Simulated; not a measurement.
# Na3MoClO4: a ladder of calculations

Cell of run 1: a measured structure from the Crystallography Open Database (COD), atoms as given.

Space group P4/nmm:1 (No. 129); a = 7.4942, c = 5.3409 Å.

| site | Wyckoff | site symmetry | x | y | z |
| --- | --- | --- | --- | --- | --- |
| Na1 | 4d | ..2/m | 0.7500 | 0.7500 | 0.0000 |
| Na5 | 2c | 4mm | 0.5000 | 0.0000 | 0.6358 |
| Mo | 2b | -4m2 | 0.0000 | 0.0000 | 0.5000 |
| Cl | 2c | 4mm | 0.5000 | 0.0000 | 0.1522 |
| O | 8i | .m. | 0.8116 | 0.0000 | 0.6975 |

One atom of each set is listed.

Relaxed positions (PBE, cell held):

Na1 (0.7500, 0.7500, 0.0000)
Na5 (0.5000, 0.0000, 0.6389)
Mo (0.0000, 0.0000, 0.5000)
Cl (0.5000, 0.0000, 0.1554)
O (0.8103, 0.0000, 0.7005)

All runs are DFT with the program (plane waves and PAW, scalar-relativistic unless spin–orbit coupling is named, Γ-centred meshes, Fermi–Dirac smearing where given) in this cell.

Run 1: PBE, atoms as given; 420 eV, 3×3×5 k-points, smearing 0.02 eV.
Run 2: PBE, atoms relaxed; 420 eV, 3×3×5 k-points, smearing 0.02 eV.
Run 3: r2SCAN, at the relaxed atoms; 500 eV, 3×3×5 k-points, smearing 0.02 eV.

```json
{"run": "1", "Mo V_zz (η)": "-3.86 (0.00)", "Cl V_zz (η)": "-1.63 (0.00)", "O V_zz (η)": "1.42 (0.70)"}
{"run": "2", "Mo V_zz (η)": "-4.27 (0.00)", "Cl V_zz (η)": "-1.63 (0.00)", "O V_zz (η)": "1.67 (0.66)"}
{"run": "3", "Mo V_zz (η)": "?", "Cl V_zz (η)": "?", "O V_zz (η)": "?"}
```

V_zz in 10²¹ V/m²; 3 of the 5 sets of like atoms are followed.

Problem. Estimate the row of run 3.

Solution. Mo: -4.26 (0.00); Cl: -1.82 (0.00); O: 1.83 (0.62). It lies nearest to run 2, from whose tensors on these sites it differs by 0.19 at most (largest principal value of the difference, on Cl). Taken one at a time, the positions of the atoms (as given or relaxed) move the tensors on these sites by up to 0.41 (largest principal value of the change, on Mo), the functional (r2SCAN with its higher cutoff) by 0.19 (Cl).

Without spin–orbit coupling (the program notes it for Mo) the gradients can shift by some per cent, and by up to a factor of two, as the program warns. In runs 1, 3 the atoms aren't at the calculated equilibrium (largest force 0.85, 0.34 eV/Å).

Cost: 3 timed runs behind this (inputs of 18 atoms) took 22 to 47 s of wall time each, on one thread of Arm Neoverse V1. Launch command: `dft run input.yaml --threads 1 --pin off --max-ram 2560MiB --backend cpu --events-out ev --progress --plain --runs-dir out`. The hosts were shared, so the times are rough. The program was a development build.
